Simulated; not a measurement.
A starting guess for Mo:

```yaml
crystal:
  lattice:
    - [-1.57500, 1.57500, 1.57500]
    - [1.57500, -1.57500, 1.57500]
    - [1.57500, 1.57500, -1.57500]
  atoms:
    - { symbol: Mo, position: [0.00000, 0.00000, 0.00000] }
```

### Question
What pressure does the unnamed program at the r²SCAN+D4 level (PAW) find here?

### Answer
-1.4 GPa.

### Question
Cell and atoms are relaxed under the start's symmetry. What changes?

### Answer
The volume shrinks by 0.5 % and the energy changes by 0 meV/atom; space group Im-3m. Structure at the end of this first relaxation, on a 15×15×15 k-mesh:
```yaml
crystal:
  lattice:
    - [-1.57247, 1.57247, 1.57247]
    - [1.57247, -1.57247, 1.57247]
    - [1.57247, 1.57247, -1.57247]
  atoms:
    - { symbol: Mo, position: [0.00000, 0.00000, 0.00000] }
```

Symmetry was held in the r²SCAN+D4 relaxation. The run is not spin-polarised. The pairwise dispersion correction was not fitted to metals.

Potentials: the later of the program's two PAW sets.
